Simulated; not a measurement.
Sn3Te2Se in space group P-3m1 (No. 164; Sn on 1b, Sn on 2d, Te on 2d, Se on 1a), plane-wave PAW PBE, all energies at zero smearing, with the estimated change up to a 700 eV cutoff added, with one set of potentials and settings (totals compare only within such a set). Cell of 6 atoms (3 Sn, 2 Te, 1 Se): -37503.621 eV.

| element | reference phase | E (eV/atom) |
|---|---|---|
| Sn | Fd-3m, 2 atoms in the cell | -6024.2128 |
| Te | P3_221, 3 atoms in the cell | -6979.9590 |
| Se | P3_121, 3 atoms in the cell | -5469.0798 |

Formation energy per atom, worked out: (-37503.621 − 3×(-6024.2128) − 2×(-6979.9590) − 1×(-5469.0798))/6 = -0.331 eV/atom (-32 kJ per mol of atoms), at 0 K, without zero-point energy or fitted corrections.

The first step of the workflow began from a Materials Project structure, measured or hypothetical; the Crystallography Open Database copy checked does not list it. Whether it is the stable phase at ambient conditions was not checked. Symmetry was held in the PBE relaxation; whether a distortion lowers the energy is not shown. The references are the lowest solids computed at this level, not always the standard phases. Spin–orbit coupling is left out wherever it is not named.

Potentials: the later of the program's two PAW sets.
